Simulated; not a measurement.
Te₂Pd:
Space group P-3m1 (No. 164); a = b = 4.104 Å, c = 5.202 Å, α = β = 90.00°, γ = 120.00°

```
atom  site  symmetry       x       y       z
----  ----  --------  ------  ------  ------
Pd      1a      -3m.  0.0000  0.0000  0.0000
Te      2d       3m.  0.3333  0.6667  0.2627
```

Relaxed with DFT-PBE with PAW potentials. Indices refer to the conventional cell of P-3m1, a = b = 4.104 Å, c = 5.202 Å, α = β = 90.00°, γ = 120.00°.

Q: Simulate the powder diffraction pattern (Cu Kα, λ = 1.54184 Å; lines above 1 %) up to 2θ = 90°.

A: Simulated powder pattern, Cu Kα, λ = 1.54184 Å (kinematic, ideal powder, no thermal factors, no anomalous dispersion; the 30 strongest lines at most, above 1 %, up to 2θ = 90°):

```json
[
 {"2θ (°)": "17.05", "d (Å)": "5.202", "I/Imax (%)": "9.6", "hkl": "(0001)"},
 {"2θ (°)": "30.46", "d (Å)": "2.934", "I/Imax (%)": "100", "hkl": "(0 1 -1 1)+(1 0 -1 1)"},
 {"2θ (°)": "34.48", "d (Å)": "2.601", "I/Imax (%)": "3.5", "hkl": "(0002)"},
 {"2θ (°)": "43.10", "d (Å)": "2.099", "I/Imax (%)": "35", "hkl": "(1 0 -1 2)+(0 1 -1 2)"},
 {"2θ (°)": "44.14", "d (Å)": "2.052", "I/Imax (%)": "38", "hkl": "(1 1 -2 0)"},
 {"2θ (°)": "47.64", "d (Å)": "1.909", "I/Imax (%)": "3.8", "hkl": "(1 1 -2 1)"},
 {"2θ (°)": "52.79", "d (Å)": "1.734", "I/Imax (%)": "1.6", "hkl": "(0003)"},
 {"2θ (°)": "54.58", "d (Å)": "1.682", "I/Imax (%)": "19", "hkl": "(2 0 -2 1)+(0 2 -2 1)"},
 {"2θ (°)": "57.18", "d (Å)": "1.611", "I/Imax (%)": "5.1", "hkl": "(1 1 -2 2)"},
 {"2θ (°)": "59.30", "d (Å)": "1.558", "I/Imax (%)": "12", "hkl": "(1 0 -1 3)+(0 1 -1 3)"},
 {"2θ (°)": "63.39", "d (Å)": "1.467", "I/Imax (%)": "11", "hkl": "(0 2 -2 2)+(2 0 -2 2)"},
 {"2θ (°)": "71.20", "d (Å)": "1.324", "I/Imax (%)": "3.8", "hkl": "(1 1 -2 3)"},
 {"2θ (°)": "72.71", "d (Å)": "1.301", "I/Imax (%)": "18", "hkl": "(1 2 -3 1)+(0004)"},
 {"2θ (°)": "76.81", "d (Å)": "1.241", "I/Imax (%)": "5.6", "hkl": "(0 2 -2 3)+(2 0 -2 3)"},
 {"2θ (°)": "80.47", "d (Å)": "1.193", "I/Imax (%)": "11", "hkl": "(2 1 -3 2)+(1 2 -3 2)"},
 {"2θ (°)": "81.20", "d (Å)": "1.185", "I/Imax (%)": "6.2", "hkl": "(3 0 -3 0)"},
 {"2θ (°)": "89.15", "d (Å)": "1.098", "I/Imax (%)": "9.4", "hkl": "(1 1 -2 4)"}
]
```

The workflow started from an entry of the Crystallography Open Database (COD). Its standing as an ambient phase is unchecked. The cell was relaxed with PBE under the symmetry of its start; whether a distortion lowers the energy is not shown. No spin polarisation was allowed. A crystal of weakly bound layers computed without a dispersion correction: the cell and the soft elastic constants depend strongly on that. Spin–orbit coupling is left out wherever it is not named.

Potentials: the later of the program's two PAW sets.
